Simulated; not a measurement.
**Regular-solution view of (Ti,Zr) in the structure of Ti**

Method: DFT PBEsol, scalar-relativistic, plane waves, PAW. Settings: 420 eV cutoff, 12×12×12 k-mesh, Gaussian smearing of 0.10 eV, no spin polarisation.

Reference structure (relaxed):

```xyz
4
Lattice="0.0000 -3.2102 3.2102 3.2102 -3.2102 0.0000 3.2102 0.0000 3.2102" Properties=species:S:1:pos:R:3 pbc="T T T"
Ti    0.0000    0.0000    0.0000
Ti    1.6051   -1.6051    1.6051
Ti    3.2102   -3.2102    3.2102
Ti    4.8153   -4.8153    4.8153
```

Zr takes some of the 4 Ti sites (atoms counted from 1 above); cell and atoms relax within the symmetry of each ordered start. Mixing energies are taken at zero smearing, per mixed site, over the two end members in this structure (Im-3m (229); 16.54 and 21.83 Å³/atom), which needn't be the usual structure of either. At x = 0.250, 0.500, 0.750 symmetry holds every atom in place, so bonds can't adjust to the two sizes, and ΔH, Ω and T_c can come out far too high.

The lowest cell of each fraction:

```tsv
x(Zr)	sites with Zr	ΔH (meV/site)
0.250	3	29.7
0.500	1 3	14.7
0.750	1 2 4	31.7
```

Read these as a regular solution, ΔH = Ω x(1 − x). What Ω does each fraction give, and does one Ω describe them?

```
x(Zr) x(1 − x)  Ω (meV) ideal entropy (k_B/site)
0.250    0.1875      158                     0.562
0.500    0.2500       59                     0.693
0.750    0.1875      169                     0.562
```

A least-squares fit gives Ω = 114 meV. The values spread by 110 meV, so the parabola is a rough summary: ordered cells differ in their arrangement as well as their fraction, and the curve can be lopsided.

What does that say about mixing at finite temperature?

Ω > 0 means a miscibility gap at low temperature. With ideal entropy the free energy Ωx(1 − x) + k_BT[x ln x + (1 − x) ln(1 − x)] loses its double well at T_c = Ω/2k_B = 660 K. At 1000 K the spinodal, x(1 − x) = k_BT/2Ω, has no solution, so the solution is stable at all fractions. The end members differ by 9.7 % in mean lattice spacing, so strain energy is a likely large part of Ω. The estimate takes small ordered cells for a random alloy and leaves out vibrations, short-range order, melting and other structures, so it gives a scale, not a phase diagram.

Cost: 6 runs of about 2.7 core-minutes in all, on Arm Neoverse V2 (shared hosts).